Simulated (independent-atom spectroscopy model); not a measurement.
**SmFe₄P₁₂: ion backscattering**

Material: SmFe₄P₁₂, density 5.226 g/cm³ (from a DFT-relaxed cell). Calculated for a thin film: kinematic factor at the mean atomic weight, Rutherford cross section in the laboratory frame with L'Ecuyer screening, area = atoms × cross section. Energy loss, isotope splitting and nuclear resonances are left out, resolution is ideal, and atoms about as light as the ion give no peak.

Conditions: 1.5 MeV ⁴He ions, scattering angle 120°.

| energy (keV) | assignment | relative intensity | kinematic factor | cross section (b/sr) |
| --- | --- | --- | --- | --- |
| 1015 | P | 69.9 | 0.6770 | 0.902 |
| 1209 | Fe | 70.8 | 0.8062 | 2.74 |
| 1385 | Sm | 100.0 | 0.9232 | 15.5 |
